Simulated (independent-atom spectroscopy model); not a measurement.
## Simulated characterisation of Hf₂Ni

Density 12.815 g/cm³ (from a cell in the Crystallography Open Database); formula mass 416 g/mol; mass fractions Hf 85.9 %, Ni 14.1 %.

**X-ray fluorescence.** Calculated with the Sherman equation for a thick sample under monochromatic light: primary fluorescence only, ideal detector. Only a fixed set of main lines is modelled (Kα, Kβ; from Sc Lℓ, Lη, Lα, Lβ1-4,6,15, Lγ1-3; from Gd Mα and Mβ, which are rough), and Siegbahn partners within 80 eV are merged at their weighted mean. Lines under 1 keV or 0.3 % are left out.

Conditions: 17.479 keV photons, incidence 30°, take-off 60° from the surface.

```tsv
energy (keV)	assignment	relative intensity	depth (μm)
1.645	Hf Mα1,2	3.1	0.40
1.699	Hf Mβ	0.60	0.24
6.960	Hf Lℓ	3.8	2.0
7.472	Ni Kα1,2	33.2	2.2
7.893	Hf Lα1,2	100.0	2.4
8.139	Hf Lη	1.7	2.4
8.265	Ni Kβ1,3	5.1	2.5
8.905	Hf Lβ4	10.8	2.4
9.023	Hf Lβ6	1.1	2.4
9.023	Hf Lβ1	65.1	2.4
9.163	Hf Lβ3	14.5	2.5
9.346	Hf Lβ2,15	18.7	2.5
10.516	Hf Lγ1	9.7	2.0
10.866	Hf Lγ2,3	4.6	1.8
```

The depth is the 1/e sampling depth of each line in this geometry.

**Electron mean free paths.** Calculated: TPP-2M for λ, Dirac partial waves of free atoms for elastic scattering, and the effective attenuation length L = λ(1 − 0.738 ω), ω being the single-scattering albedo. The TPP-2M gap parameter is set to 0, which shortens the paths if the solid is an insulator. Both formulas are extrapolated above 2 keV.

TPP-2M valence count per formula unit: 18; free-electron plasmon energy 21.5 eV.

```
energy (eV)  inelastic λ (nm)  elastic (nm)  transport (nm)  albedo  attenuation length (nm)
        100             0.484         0.208            1.18   0.290                    0.380
        329             0.789         0.400            1.69   0.319                    0.603
        500              1.03         0.505            1.94   0.346                    0.765
        508              1.04         0.509            1.96   0.346                    0.773
        700              1.29         0.601            2.40   0.350                    0.958
       1000              1.67         0.720            3.23   0.341                     1.25
       1400              2.15         0.856            4.55   0.321                     1.64
       5000              5.89          1.72            22.1   0.211                     4.98
```

**Photoelectron survey.** Simulated survey. Each area is atoms × Dirac-Hartree-Slater cross section × dipole angular factor (unpolarised light) × TPP-2M mean free path, with flat transmission and tabulated elemental binding energies, so there are no chemical shifts. The TPP-2M gap parameter is set to 0, which shortens the paths if the solid is an insulator. At this photon energy non-dipole terms are ignored and TPP-2M is extrapolated. Listed are full shells bound by more than 14 eV, with kinetic energy above 150 eV and area above 1 % of the strongest (a doublet is listed only if both partners pass the cuts on binding and kinetic energy, and then whole if its stronger partner passes 1 %); Auger lines and the 2s levels of N, O and F are left out, and shallow levels are bands in real solids.

Conditions: photon energy 5414.7 eV, 54.7° between source and analyser.

Peaks as binding energy (eV) (assignment, relative intensity): 14.2 (Hf 4f7/2, 2.4), 15.9 (Hf 4f5/2, 1.9), 29.9 (Hf 5p3/2, 4.0), 38.0 (Hf 5p1/2, 2.3), 64.2 (Hf 5s, 2.4), 66.2 (Ni 3p3/2, 1.3), 68.0 (Ni 3p1/2, 0.69), 110.8 (Ni 3s, 2.0), 211.5 (Hf 4d5/2, 22.8), 220.0 (Hf 4d3/2, 16.9), 380.7 (Hf 4p3/2, 28.0), 438.2 (Hf 4p1/2, 15.3), 538.0 (Hf 4s, 12.9), 852.7 (Ni 2p3/2, 9.1), 870.0 (Ni 2p1/2, 4.8), 1008.6 (Ni 2s, 11.6), 1662.0 (Hf 3d5/2, 100.0), 1716.0 (Hf 3d3/2, 72.6), 2107.0 (Hf 3p3/2, 89.5), 2365.0 (Hf 3p1/2, 44.2), 2601.0 (Hf 3s, 30.4).

**X-ray optical constants.** Calculated from Henke scattering factors for independent atoms, n = 1 − δ + iβ; rough below about 100 eV and near edges. The attenuation length counts photoabsorption alone, and no critical angle is given where β exceeds 0.3 δ.

| hν (eV) | δ | β | attenuation length (μm) | critical angle (°) |
| --- | --- | --- | --- | --- |
| 277 | 9.791e-03 | 8.524e-03 | 0.0418 | – |
| 524.9 | 3.930e-03 | 2.250e-03 | 0.0836 | – |
| 774 | 2.054e-03 | 8.581e-04 | 0.149 | – |
| 929.7 | 1.502e-03 | 7.077e-04 | 0.150 | – |
| 1253.6 | 8.848e-04 | 2.890e-04 | 0.272 | – |
| 5350 | 7.294e-05 | 9.312e-06 | 1.98 | 0.692 |
| 7320 | 3.813e-05 | 3.081e-06 | 4.37 | 0.500 |
| 11100 | 1.628e-05 | 2.647e-06 | 3.36 | 0.327 |
| 17479.3 | 7.190e-06 | 5.842e-07 | 9.66 | 0.217 |
| 22162.9 | 4.483e-06 | 2.429e-07 | 18.3 | 0.172 |

The total electron density is 3.19 per Å³.
